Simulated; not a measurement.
Si3P4 in space group I-43d (No. 220; Si on 12a, P on 16c) at seven volumes, the unnamed program at the r²SCAN level (PAW), the cubic cell held fixed and the atoms relaxed at each. One row is withheld.

```json
[
 {"V (Å³/atom)": "17.184", "P (GPa)": "7.83"},
 {"V (Å³/atom)": "17.751", "P (GPa)": "5.12"},
 {"V (Å³/atom)": "18.317", "P (GPa)": "2.47"},
 {"V (Å³/atom)": "18.884", "P (GPa)": "-0.01"},
 {"V (Å³/atom)": "19.450", "P (GPa)": "-2.34"},
 {"V (Å³/atom)": "20.017", "P (GPa)": "-4.44"},
 {"V (Å³/atom)": "20.583", "P (GPa)": "?"}
]
```

**Question.** Fit the shown pressures and predict the withheld one.

**Answer.** P = (3/2)B₀(x^(7/2) − x^(5/2))[1 + (3/4)(B′ − 4)(x − 1)] with x = (V₀/V)^(2/3). Least squares on the six rows gives V₀ = 18.884 Å³/atom, B₀ = 79.7 GPa, B′ = 1.21. At V = 20.583, x = 0.9442 and P = -6.46 GPa. The run itself gave -6.29 GPa.

A made-up cell: these elements were put on the sites of a structure type; neither database checked (COD, Materials Project) lists it. Its standing as an ambient phase is unchecked. The r²SCAN relaxation kept the symmetry of its start; its stability against distortions is not shown here.

Potentials: the later of the program's two PAW sets.
